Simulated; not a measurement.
Starting cell, PbS (rock salt):

```
PbS
1.0
    0.00000     5.84567     5.84567
    2.92284     2.92284     5.84567
    2.92284     2.92284     0.00000
Pb S
2 2
Cartesian
  0.00000   0.00000   0.00000
  2.92284   5.84567   2.92284
  2.92284   2.92284   2.92284
  2.92284   5.84567   5.84567
```

A phonon eigenvector at X = (0.5, 0.5, 0.0) is frozen into this cell: atom i moves by Q times the vector below, so Q is the largest atomic displacement, in Å. The cell is held. It is one choice among 2 degenerate patterns. (q is in reciprocal vectors of the primitive cell; the cell shown is doubled to hold the pattern.)

```json
[
 {"atom": "Pb1", "x": "0.000", "y": "-0.079", "z": "0.000"},
 {"atom": "Pb2", "x": "0.000", "y": "0.079", "z": "0.000"},
 {"atom": "S3", "x": "0.000", "y": "-1.000", "z": "0.000"},
 {"atom": "S4", "x": "0.000", "y": "1.000", "z": "0.000"}
]
```

Level of theory: LDA (plane waves to 420 eV, PAW, scalar-relativistic). k mesh 14×14×14 (Γ-centred), Fermi-Dirac smearing 0.05 eV. PbS was relaxed with its symmetry unable to fall. Spin-orbit coupling is left out, though Pb is heavy. The relaxation of PbS began in Pnma and ended in this group.

```
Q (Å)   −dE/dQ from forces (eV/Å)
------  -------------------------
-0.280                      1.459
-0.233                          …
-0.187                          …
-0.140                      0.494
-0.093                      0.301
-0.047                      0.142
0.000                       0.000
0.047                      -0.142
0.093                      -0.301
0.140                      -0.494
0.187                           …
0.233                           …
0.280                      -1.459
```

Q: Complete the blanks.

A: 
- -0.233, −dE/dQ from forces (eV/Å): 1.053
- -0.187, −dE/dQ from forces (eV/Å): 0.739
- 0.187, −dE/dQ from forces (eV/Å): -0.739
- 0.233, −dE/dQ from forces (eV/Å): -1.053

(For displaced atoms, the force is minus the slope of the energy, and its curvature is a force constant, which sets phonon frequencies.)
